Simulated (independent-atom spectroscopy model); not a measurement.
**X-ray reflectivity of HfN / Si**

Calculated: specular X-ray reflectivity by Parratt recursion with Névot-Croce roughness and Henke factors; no beam divergence or background; θ is the grazing angle of incidence, not 2θ. Photon energy 8047.8 eV; layers from the top.

```
layer  density (g/cm³)  thickness (nm)  roughness of its top (nm)
  HfN            13.64            4.95                       0.15
   Si             2.33       substrate                        0.3
```

(θ (°), log₁₀ R): (0.100, -0.02), (0.150, -0.02), (0.200, -0.04), (0.250, -0.10), (0.300, -0.17), (0.350, -0.25), (0.400, -0.34), (0.450, -0.45), (0.500, -0.57), (0.550, -0.71), (0.600, -0.87), (0.650, -1.05), (0.700, -1.25), (0.750, -1.48), (0.800, -1.75), (0.850, -2.06), (0.900, -2.45), (0.950, -2.96), (1.000, -3.48), (1.050, -3.32), (1.100, -2.99), (1.150, -2.78), (1.200, -2.67), (1.250, -2.61), (1.300, -2.59), (1.350, -2.61), (1.400, -2.66), (1.450, -2.73), (1.500, -2.83), (1.550, -2.96), (1.600, -3.13), (1.650, -3.33), (1.700, -3.58), (1.750, -3.89), (1.800, -4.24), (1.850, -4.43), (1.900, -4.28), (1.950, -4.04), (2.000, -3.86), (2.050, -3.74)

The reflectivity stays below one half from 0.4° on. Away from its ends the grid shows 2 minima deeper than 0.02 in log₁₀ R, and log₁₀ R is -3.7 at 2.05°.
